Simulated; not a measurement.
The relaxed structure here is a generated cell of Pt: the first start was made by placing the elements on the sites of a structure type, and the end was not matched to a known phase here, so it may be hypothetical. Known forms of Pt include space group No. 225.

A relaxed structure of Pt. Calculation: PBEsol (plane waves to 420 eV, PAW, scalar-relativistic).

```cif
data_Pt
_chemical_formula_sum 'Pt1'
_space_group_name_H-M_alt 'P 1'
_space_group_IT_number 1
_cell_length_a 2.72920
_cell_length_b 2.72920
_cell_length_c 2.72920
_cell_angle_alpha 104.212
_cell_angle_beta 104.212
_cell_angle_gamma 120.597
loop_
_space_group_symop_operation_xyz
  'x, y, z'
loop_
_atom_site_label
_atom_site_type_symbol
_atom_site_fract_x
_atom_site_fract_y
_atom_site_fract_z
_atom_site_occupancy
Pt1 Pt 0.50000 0.50000 0.00000 1
```

Q: Find the space group and the Wyckoff positions (tolerance 0.01 Å).

A: Space group I4/mmm (No. 139); a = b = 3.3526 Å, c = 2.7045 Å, α = β = γ = 90.00°

```json
[
 {"atom": "Pt", "site": "2b", "symmetry": "4/mmm", "x": "0.0000", "y": "0.0000", "z": "0.5000"}
]
```

This is the AFLOW prototype A_tI2_139_a (A_a).

Q: Give the shortest distances between elements (the closest pairs, up to four, under 3.6 Å).

A: Pt–Pt 2.70 Å.

```yaml
volume_per_atom: 15.20 Å³
density: 21.31 g/cm³
band_gap: no gap (metallic)
Density of states at the Fermi level: about 1.0 states/eV/atom (0.05 eV Fermi–Dirac broadening, 22×22×22 k-mesh)
```

No spin polarisation in the result.

It was reached from a disturbed copy of a P6/mmm (No. 191) cell, against which it lies -0.15 eV/atom.
